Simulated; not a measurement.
MgS (rock salt, space group No. 225) at seven volumes, DFT-PBEsol with PAW potentials, scaled uniformly. One row is withheld.

```csv
V (Å³/atom),P (GPa)
15.829,8.92
16.351,?
16.873,2.53
17.395,0.00
17.916,-2.18
18.438,-4.04
18.960,-5.65
```

Q: Fit the shown pressures and predict the withheld one.

A: P = (3/2)B₀(x^(7/2) − x^(5/2))[1 + (3/4)(B′ − 4)(x − 1)] with x = (V₀/V)^(2/3). Least squares on the six rows gives V₀ = 17.394 Å³/atom, B₀ = 78.1 GPa, B′ = 4.06. At V = 16.351, x = 1.0421 and P = 5.48 GPa. The run itself gave 5.48 GPa.

Space group Fm-3m (rock salt). The PBEsol relaxation started from a hypothetical monoclinic cell of the tenorite type and ended in rock salt; phonons on a q-mesh show no instability. The volume moved by -30 % from the start of the relaxation.

Potentials: the later of the program's two PAW sets.
